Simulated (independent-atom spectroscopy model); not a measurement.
Model calculation of the angle-resolved photoelectron peak ratio of a uniform film on a substrate, with effective attenuation lengths from TPP-2M inelastic mean free paths (nominal band gaps) corrected for elastic scattering by the single-scattering albedo, Dirac-Hartree-Slater cross sections, magic-angle geometry in the dipole approximation. Angles are from the surface normal. Film CeO₂ (6.57 g/cm³) on Si (2.33 g/cm³), photon energy 1486.7 eV, peaks Ce 3d5/2 (film) and Si 2s (substrate).

Attenuation lengths: 0.991 nm for the film peak in the film, 1.89 nm for the substrate peak in the film and 2.75 nm in the substrate.

Q: The model is R = R∞·[1 − exp(−d/(L_f cos θ))]/exp(−d/(L_s cos θ)), with L_f and L_s the lengths of the film and substrate peaks in the film, and R∞ = 5.164 the ratio of the two bulk signals. How thick is the film?

```csv
emission angle (°),film/substrate ratio
0,11.2
10,11.5
20,12.2
30,13.6
40,16.3
45,18.4
50,21.5
55,26.1
```

A: d = 1.8 nm. At normal emission 1 − exp(−d/L_f) = 0.837 and exp(−d/L_s) = 0.385, which gives R ≈ 11.2.
